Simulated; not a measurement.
Ba$_{3}$MgNb$_{2}$O$_{9}$ in space group P-3m1 (No. 164; Pearson symbol hP15) at seven volumes, the unnamed program at the PBEsol level (PAW), shape and atoms relaxed at each. One row is withheld.

```json
[
 {"V (Å³/atom)": "12.264", "P (GPa)": "16.78", "gap on the k-mesh (eV)": "2.94"},
 {"V (Å³/atom)": "12.668", "P (GPa)": "10.19", "gap on the k-mesh (eV)": "2.91"},
 {"V (Å³/atom)": "13.073", "P (GPa)": "4.65", "gap on the k-mesh (eV)": "2.89"},
 {"V (Å³/atom)": "13.477", "P (GPa)": "0.00", "gap on the k-mesh (eV)": "2.86"},
 {"V (Å³/atom)": "13.881", "P (GPa)": "-3.90", "gap on the k-mesh (eV)": "2.83"},
 {"V (Å³/atom)": "14.286", "P (GPa)": "?", "gap on the k-mesh (eV)": "?"},
 {"V (Å³/atom)": "14.690", "P (GPa)": "-9.80", "gap on the k-mesh (eV)": "2.78"}
]
```

Question: Fit the shown pressures and predict the withheld one.

Answer: Third-order Birch–Murnaghan: P = (3/2)B₀(x^(7/2) − x^(5/2))[1 + (3/4)(B′ − 4)(x − 1)] with x = (V₀/V)^(2/3). Least squares on the six rows gives V₀ = 13.477 Å³/atom, B₀ = 140.9 GPa, B′ = 4.94. At V = 14.286, x = 0.9619 and P = -7.11 GPa. The run itself gave -7.13 GPa.

Question: Do the same for the gap.

Answer: A parabola in y = ln(V/V₀) gives E_g = 2.86 + (-0.9)y + (0)y² eV; at y = 0.0583 that is 2.81 eV. The run gave 2.81 eV.

The workflow started from a Materials Project entry (that database holds measured and hypothetical structures alike); the Crystallography Open Database files this formula in space group No. 164, but the cells were not matched. Its standing as an ambient phase is unchecked. The PBEsol relaxation kept the symmetry of its start; whether a distortion lowers the energy is not shown. The run is not spin-polarised. Scalar-relativistic: spin–orbit coupling is off unless named, which matters more the heavier the elements.

Potentials: the later of the program's two PAW sets.
